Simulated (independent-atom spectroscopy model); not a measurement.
X-ray reflectivity of Al₂O₃ / Sc / CeO₂ / CaF₂ / Si

Calculated: specular X-ray reflectivity by Parratt recursion with Névot-Croce roughness and Henke factors; no beam divergence or background; θ is the grazing angle of incidence, not 2θ. Photon energy 8047.8 eV; layers from the top.

| layer | density (g/cm³) | thickness (nm) | roughness of its top (nm) |
| --- | --- | --- | --- |
| Al₂O₃ | 3.5 | 1.73 | 0.18 |
| Sc | 2.89 | 2.78 | 0.58 |
| CeO₂ | 6.55 | 6.54 | 0.93 |
| CaF₂ | 3.01 | 2.32 | 0.77 |
| Si | 2.33 | substrate | 0.61 |

(θ (°), log₁₀ R): (0.100, -0.02), (0.150, -0.03), (0.200, -0.06), (0.250, -0.16), (0.300, -0.31), (0.350, -0.58), (0.400, -0.99), (0.450, -1.59), (0.500, -2.46), (0.550, -2.82), (0.600, -2.53), (0.650, -2.51), (0.700, -2.65), (0.750, -2.90), (0.800, -3.12), (0.850, -3.15), (0.900, -3.06), (0.950, -3.00), (1.000, -2.99), (1.050, -3.05), (1.100, -3.17), (1.150, -3.36), (1.200, -3.61), (1.250, -3.90), (1.300, -4.09), (1.350, -4.08), (1.400, -4.01), (1.450, -4.00), (1.500, -4.08), (1.550, -4.25), (1.600, -4.49), (1.650, -4.64), (1.700, -4.60), (1.750, -4.50), (1.800, -4.45), (1.850, -4.48), (1.900, -4.59), (1.950, -4.74), (2.000, -4.87), (2.050, -4.93), (2.100, -4.92), (2.150, -4.91), (2.200, -4.95), (2.250, -5.02), (2.300, -5.10), (2.350, -5.18), (2.400, -5.22), (2.450, -5.24), (2.500, -5.26), (2.550, -5.30)

The reflectivity stays below one half from 0.3° on. Away from its ends the grid shows 4 minima deeper than 0.02 in log₁₀ R, and log₁₀ R is -5.3 at 2.55°.
